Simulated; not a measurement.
# Sc₂ZnSe₄: Quadrupolar parameters

The cell is a Materials Project structure (computed, not necessarily an observed phase), taken as it stands.

Space group Fd-3m:1 (No. 227); a = 11.0124 Å.

```csv
site,Wyckoff,site symmetry,x,y,z
Sc,16d,.-3m,0.1250,0.3750,0.8750
Zn,8a,-43m,0.7500,0.7500,0.2500
Se,32e,.3m,0.8794,0.6206,0.1206
```

One atom of each set is listed; the run and its k-mesh use a cell of 14 atoms with edges of 7.79, 7.79, 7.79 Å.

The numbers come from a DFT calculation (r2SCAN, plane waves and PAW, scalar-relativistic, 500 eV cutoff, Γ-centred 5×5×5 k-points, Fermi–Dirac smearing 0.02 eV).

Conventions: |V_zz| ≥ |V_yy| ≥ |V_xx|, η = (V_xx − V_yy)/V_zz, C_Q = eQV_zz/h.

45Sc: I = 7/2, Q = -220.0 mb; ⁶⁷Zn: I = 5/2, Q = 122.0 mb. Nuclear quadrupole moments: year-2017 set (Pyykkö).

```
site  atoms                     first shell  V_zz (10²¹ V/m²)     η  C_Q (MHz)
  Sc      4                  6 Se at 2.71 Å              0.77  0.00      -4.10
  Zn      2                  4 Se at 2.47 Å              0.00     –          0
  Se      8  1 Zn at 2.47 Å, 3 Sc at 2.71 Å             12.10  0.00          –
```

An axis of threefold or higher order runs through Sc and Se, so V_zz lies along it and η is zero. Zn sits on a cubic site, where every gradient vanishes.

Se has no stable isotope with a ground-state quadrupole moment in the table, so no C_Q is given.

With a gap of 0.5 eV on this mesh, small gradients can still move by 0.1 × 10²¹ V/m² or more as the k-mesh gets denser.

Hardware: 1 thread of Arm Neoverse V2 (aarch64; 8 cores open to the job, memory cap 2.5 GiB, no GPU), a shared host with a load of 0.4 a core. Wall time 71 s, CPU time 72 s, peak memory 1.8 GiB.
